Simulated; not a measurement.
The relaxed structure here is a generated cell of Zn: the first start was made by placing the elements on the sites of a structure type, and the end was not matched to a known phase here, so it may be hypothetical. Known forms of Zn include space group No. 194.

A relaxed structure of Zn. Space group Pa-3 (No. 205). All values below come from PBE (plane waves to 420 eV, PAW, scalar-relativistic).

```cif
data_Zn8
_chemical_formula_sum 'Zn8'
_space_group_name_H-M_alt 'Pa-3'
_space_group_IT_number 205
_space_group_name_Hall '-P 2ac 2ab 3'
_cell_length_a 4.97762
_cell_length_b 4.97762
_cell_length_c 4.97762
_cell_angle_alpha 90.000
_cell_angle_beta 90.000
_cell_angle_gamma 90.000
loop_
_atom_site_label
_atom_site_type_symbol
_atom_site_symmetry_multiplicity
_atom_site_Wyckoff_symbol
_atom_site_fract_x
_atom_site_fract_y
_atom_site_fract_z
_atom_site_occupancy
Zn1 Zn 8 c 0.14871 0.14871 0.14871 1
```

* **Volume per atom**: 15.42 Å³
* **Band gap**: zero (metallic)
* **Density of states at the Fermi level**: about 0.22 states/eV/atom (0.05 eV Fermi–Dirac broadening, 10×10×10 k-mesh)
* **Shortest distances**: Zn–Zn 2.56 Å
* **k-mesh**: 10×10×10

Band energies at high-symmetry points (eV from the Fermi level; labels of this space group; no spin-orbit coupling), from −5 eV up to 3.4 eV:

```csv
point,energies
Γ,-3.47 -3.47 -3.47 -3.20 -3.20 -3.20 2.46 2.46 2.59 2.59 2.59 2.78 2.78 2.78
X,-2.62 -2.62 -1.82 -1.82 -1.70 -1.70 -0.91 -0.91
M,-0.80 -0.80 -0.80 -0.80 0.42 0.42 0.42 0.42
R,-4.98 -4.98 -4.98 -4.98 -4.82 -4.82 -4.82 -4.82
X1,-2.62 -2.62 -1.82 -1.82 -1.70 -1.70 -0.91 -0.91
```

No spin polarisation in the result.

The run could not lose the symmetry of its start, so the end can be a saddle point.
